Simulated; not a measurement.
Task: SrSnO₃ (cubic perovskite, Pm-3m) is relaxed with the unnamed program at the PBEsol level (PAW). What lattice parameters of the conventional cell result?

Result: a = 4.059 Å.

Task: Is it a metal or does it have a gap at this level?

Result: A gap of 1.37 eV, indirect.

A made-up cell: these elements were put on the sites of a structure type; the Crystallography Open Database files this formula in space group No. 221, but the cells were not matched. Its standing as an ambient phase is unchecked. The PBEsol relaxation kept the symmetry of its start. At this level the phase is dynamically unstable (imaginary phonons). Spin–orbit coupling is left out wherever it is not named.

Potentials: the later of the program's two PAW sets.
